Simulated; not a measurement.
SiC (4H polytype, P6_3mc) under volume change, plane-wave PAW r²SCAN, shape and atoms relaxed at each volume.

```json
[
 {"V (Å³/atom)": "9.402", "E − E(relaxed) (meV/atom)": "69.2", "P (GPa)": "25.73", "gap on the k-mesh (eV)": "2.64"},
 {"V (Å³/atom)": "9.712", "E − E(relaxed) (meV/atom)": "(withheld)", "P (GPa)": "(withheld)", "gap on the k-mesh (eV)": "(withheld)"},
 {"V (Å³/atom)": "10.022", "E − E(relaxed) (meV/atom)": "6.9", "P (GPa)": "7.36", "gap on the k-mesh (eV)": "2.61"},
 {"V (Å³/atom)": "10.332", "E − E(relaxed) (meV/atom)": "0.0", "P (GPa)": "0.00", "gap on the k-mesh (eV)": "2.60"},
 {"V (Å³/atom)": "10.642", "E − E(relaxed) (meV/atom)": "(withheld)", "P (GPa)": "(withheld)", "gap on the k-mesh (eV)": "(withheld)"},
 {"V (Å³/atom)": "10.952", "E − E(relaxed) (meV/atom)": "24.0", "P (GPa)": "-11.84", "gap on the k-mesh (eV)": "2.57"},
 {"V (Å³/atom)": "11.261", "E − E(relaxed) (meV/atom)": "51.6", "P (GPa)": "-16.57", "gap on the k-mesh (eV)": "2.55"}
]
```

### Question
Complete the blanks.

### Answer

- 9.712, E − E(relaxed) (meV/atom): 29.2
- 9.712, P (GPa): 15.87
- 9.712, gap on the k-mesh (eV): 2.63
- 10.642, E − E(relaxed) (meV/atom): 6.3
- 10.642, P (GPa): -6.35
- 10.642, gap on the k-mesh (eV): 2.58

### Question
What does a third-order Birch–Murnaghan fit give for V₀, B₀ and B′?

### Answer
V₀ = 10.33 Å³/atom, B₀ = 227 GPa, B′ = 3.9.

### Question
How does the gap respond to pressure near equilibrium?

### Answer
dE_g/d ln V ≈ -0.5 eV, so dE_g/dP = −(dE_g/d ln V)/B₀ ≈ 2.2 meV/GPa (for the gap sampled on this mesh).

The r²SCAN relaxation kept the symmetry of its start; phonons on a q-mesh show no instability.

Potentials: the later of the program's two PAW sets.
